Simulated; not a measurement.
KMnF3 (cubic perovskite, space group No. 221) at seven volumes, r²SCAN in a plane-wave PAW code, atoms relaxed at each in a fixed cell of cubic shape. One row is withheld.

```
V (Å³/atom)  P (GPa)  gap on the k-mesh (eV)
-----------  -------  ----------------------
13.254             ?                       ?
13.691          5.15                    3.25
14.128          2.36                    3.28
14.565          0.01                    3.31
15.001         -1.99                    3.35
15.438         -3.67                    3.38
15.875         -5.10                    3.42
```

### Question
Fit the shown pressures and predict the withheld one.

### Answer
Third-order Birch–Murnaghan: P = (3/2)B₀(x^(7/2) − x^(5/2))[1 + (3/4)(B′ − 4)(x − 1)] with x = (V₀/V)^(2/3). Least squares on the six rows gives V₀ = 14.566 Å³/atom, B₀ = 72.12 GPa, B′ = 4.58. At V = 13.254, x = 1.0649 and P = 8.46 GPa. The run itself gave 8.45 GPa.

### Question
Do the same for the gap.

### Answer
A parabola in y = ln(V/V₀) gives E_g = 3.31 + (1.1)y + (2)y² eV; at y = -0.0944 that is 3.22 eV. The run gave 3.22 eV.

Space group Pm-3m (cubic perovskite). The first step of the workflow began from a Materials Project structure, measured or hypothetical; the Crystallography Open Database files this formula in space group No. 221, but the cells were not matched. Whether it is the stable phase at ambient conditions was not checked. Symmetry was held in the r²SCAN relaxation, as lowered by the spin order; its stability against distortions is not shown here. Spin order of the final state: antiferromagnetic, chosen from 4 collinear starts compared on coarse meshes (ties went to the first, and starts can fall back to one state), not a proven ground state. Other orbital occupations within this spin state were not tried. No Hubbard U is applied.

Potentials: the later of the program's two PAW sets.
